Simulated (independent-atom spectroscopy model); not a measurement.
## X-ray reflectivity of Pd / Si

Calculated: specular X-ray reflectivity by Parratt recursion with Névot-Croce roughness and Henke factors; no beam divergence or background; θ is the grazing angle of incidence, not 2θ. Photon energy 8047.8 eV; layers from the top.

```
layer  density (g/cm³)  thickness (nm)  roughness of its top (nm)
   Pd            11.47            2.58                       0.28
   Si             2.33       substrate                       0.15
```

| θ (°) | log₁₀ R |
| --- | --- |
| 0.1 | -0.02 |
| 0.15 | -0.04 |
| 0.2 | -0.06 |
| 0.25 | -0.31 |
| 0.3 | -0.50 |
| 0.35 | -0.64 |
| 0.4 | -0.77 |
| 0.45 | -0.89 |
| 0.5 | -1.00 |
| 0.55 | -1.11 |
| 0.6 | -1.21 |
| 0.65 | -1.31 |
| 0.7 | -1.41 |
| 0.75 | -1.51 |
| 0.8 | -1.61 |
| 0.85 | -1.71 |
| 0.9 | -1.81 |
| 0.95 | -1.91 |
| 1 | -2.02 |
| 1.05 | -2.12 |
| 1.1 | -2.24 |
| 1.15 | -2.35 |
| 1.2 | -2.48 |
| 1.25 | -2.61 |
| 1.3 | -2.74 |
| 1.35 | -2.89 |
| 1.4 | -3.05 |
| 1.45 | -3.22 |
| 1.5 | -3.42 |
| 1.55 | -3.64 |
| 1.6 | -3.91 |
| 1.65 | -4.24 |
| 1.7 | -4.70 |
| 1.75 | -5.40 |
| 1.8 | -5.54 |
| 1.85 | -4.93 |
| 1.9 | -4.58 |
| 1.95 | -4.35 |
| 2 | -4.20 |
| 2.05 | -4.09 |
| 2.1 | -4.02 |
| 2.15 | -3.96 |
| 2.2 | -3.93 |
| 2.25 | -3.90 |
| 2.3 | -3.89 |
| 2.35 | -3.89 |
| 2.4 | -3.90 |
| 2.45 | -3.92 |
| 2.5 | -3.95 |
| 2.55 | -3.98 |

The reflectivity stays below one half from 0.25° on. Away from its ends the grid shows 1 minimum deeper than 0.02 in log₁₀ R, and log₁₀ R is -4.0 at 2.55°.
